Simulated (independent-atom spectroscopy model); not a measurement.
Ion backscattering of LaIn₅Rh

Material: LaIn₅Rh, density 7.988 g/cm³ (from a DFT-relaxed cell). Calculated for a thin film: kinematic factor at the mean atomic weight, Rutherford cross section in the laboratory frame with L'Ecuyer screening, area = atoms × cross section. Energy loss, isotope splitting and nuclear resonances are left out, resolution is ideal, and atoms about as light as the ion give no peak.

Conditions: 0.2 MeV ¹H ions, scattering angle 120°.

| energy (keV) | assignment | relative intensity | kinematic factor | cross section (b/sr) |
| --- | --- | --- | --- | --- |
| 194.2 | Rh | 17.0 | 0.9711 | 112 |
| 194.8 | In | 100.0 | 0.9740 | 132 |
| 195.7 | La | 26.8 | 0.9785 | 177 |

Q: How do the shares of the listed intensity compare with the atomic fractions?

A: In: 69.6 % of the intensity, 71.4 % of the atoms; La: 18.6 % of the intensity, 14.3 % of the atoms; Rh: 11.8 % of the intensity, 14.3 % of the atoms. The Rutherford cross section grows roughly as Z².
